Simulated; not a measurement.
According to plane-wave PAW PBE, KNbO$_{3}$ in the trigonal phase (R3m; K on 3a, Nb on 3a, O on 9b) relaxes to a = 5.737 Å, c = 7.064 Å. K has 12 nearest neighbours from 2.78 Å (cuboctahedral). Its formation energy from the elements is -242 kJ/mol of atoms, with no fitted shifts.

The Kohn–Sham gap is 2.49 eV (indirect). The screened hybrid HSE06 puts the gap at 3.81 eV. Gap from PBE with spin–orbit coupling: 2.46 eV. Electrons at the band edge weigh 0.65, 0.76, 3.1 mₑ (principal values). The hole mass is 1.4, 1.4, 2.6 mₑ (principal values).

An equation-of-state fit gives a bulk modulus of 100 GPa. The relaxed-ion elastic constants in GPa are C11 = 195, C12 = 69.6, C13 = 43.0, C14 = -34.4, C33 = 191, C44 = 23.7. Perturbation theory gives ε∞ = 5.29 (xx = yy), 4.73 (zz). Letting the ions move raises it to ε0 = 31.7 (xx = yy), 18.8 (zz). Born charges are K +1.17, Nb +7.40, O -2.86 e. Without the LO–TO term the highest mode at Γ lies at 587 cm⁻¹. Bader charges are K +0.83, Nb +2.70, O -1.18 e.

This is a known low-temperature phase of the composition, computed here at zero pressure and temperature. The cell was relaxed with PBE under the symmetry of its start; of distortions, only those at the zone centre were tested. The run is not spin-polarised. The references are the lowest solids computed at this level, not always the standard phases (solids in place of the gases). Spin–orbit coupling is left out wherever it is not named.

Potentials: the later of the program's two PAW sets.
